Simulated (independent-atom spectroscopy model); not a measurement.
Ba₂YRuO₆: photoelectron survey

Material: Ba₂YRuO₆, density 6.422 g/cm³ (from a cell in the Crystallography Open Database). Peak areas are calculated for a homogeneous solid (computed cross sections, dipole angular factors, TPP-2M paths, tabulated binding energies of the elements, no chemical shifts). The TPP-2M gap parameter is set to 0, which shortens the paths if the solid is an insulator. Listed are full shells bound by more than 14 eV, with kinetic energy above 150 eV and area above 1 % of the strongest (a doublet is listed only if both partners pass the cuts on binding and kinetic energy, and then whole if its stronger partner passes 1 %); Auger lines and the 2s levels of N, O and F are left out, and shallow levels are bands in real solids.

Conditions: photon energy 1486.7 eV, 54.7° between source and analyser.

Peaks as binding energy (eV) (assignment, relative intensity): 14.8 (Ba 5p3/2, 2.7), 17.0 (Ba 5p1/2, 1.4), 23.1 (Y 4p3/2, 2.0), 24.4 (Y 4p1/2, 1.1), 30.3 (Ba 5s, 1.4), 43.2 (Ru 4p3/2, 3.5), 43.8 (Y 4s, 1.1), 46.3 (Ru 4p1/2, 1.8), 75.0 (Ru 4s, 1.7), 89.9 (Ba 4d5/2, 22.7), 92.6 (Ba 4d3/2, 15.7), 155.8 (Y 3d5/2, 11.1), 157.7 (Y 3d3/2, 7.6), 178.6 (Ba 4p3/2, 17.0), 192.0 (Ba 4p1/2, 8.3), 253.5 (Ba 4s, 6.8), 280.0 (Ru 3d5/2, 21.3), 284.2 (Ru 3d3/2, 14.7), 298.8 (Y 3p3/2, 13.8), 310.6 (Y 3p1/2, 7.0), 392.0 (Y 3s, 5.5), 461.5 (Ru 3p3/2, 17.8), 483.3 (Ru 3p1/2, 8.8), 532.0 (O 1s, 43.0), 586.1 (Ru 3s, 6.2), 780.5 (Ba 3d5/2, 100.0), 795.7 (Ba 3d3/2, 68.1), 1063.0 (Ba 3p3/2, 33.0), 1137.0 (Ba 3p1/2, 13.4), 1293.0 (Ba 3s, 6.8).

Question: How do the shares of the listed intensity compare with the atomic fractions?

Answer: Ba: 63.9 % of the intensity, 20.0 % of the atoms; Ru: 16.3 % of the intensity, 10.0 % of the atoms; Y: 10.6 % of the intensity, 10.0 % of the atoms; O: 9.2 % of the intensity, 60.0 % of the atoms. Subshell cross sections and mean free paths differ from peak to peak.
